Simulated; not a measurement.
Ni3Ge:
```
Ni3Ge
1.0
    3.57838     0.00000     0.00000
    0.00000     3.57838     0.00000
    0.00000     0.00000     3.57838
Ni Ge
3 1
Direct
  0.50000   0.00000   0.50000
  0.00000   0.50000   0.50000
  0.50000   0.50000   0.00000
  0.00000   0.00000   0.00000
```

Relaxed with the unnamed program at the PBE level (PAW). Indices refer to the conventional cell of Pm-3m, a = 3.5784 Å, b = 3.5784 Å, c = 3.5784 Å, α = 90.00°, β = 90.00°, γ = 90.00°.

Question: Simulate the powder diffraction pattern (Ag Kα, λ = 0.560885 Å; lines above 1 %) up to 2θ = 30°.

Answer: Simulated powder pattern, Ag Kα, λ = 0.560885 Å (kinematic, ideal powder, no thermal factors, no anomalous dispersion; the 30 strongest lines at most, above 1 %, up to 2θ = 30°):

| 2θ (°) | d (Å) | I/Imax (%) | hkl |
|---|---|---|---|
| 15.60 | 2.066 | 100 | (111) |
| 18.04 | 1.789 | 49 | (200) |
| 25.61 | 1.265 | 32 | (220) |

The first step of the workflow began from a Materials Project structure, measured or hypothetical; the Crystallography Open Database copy checked does not list it. Its standing as an ambient phase is unchecked. Symmetry was held in the PBE relaxation; whether a distortion lowers the energy is not shown. The run is not spin-polarised.

Potentials: the earlier of the program's two PAW sets.
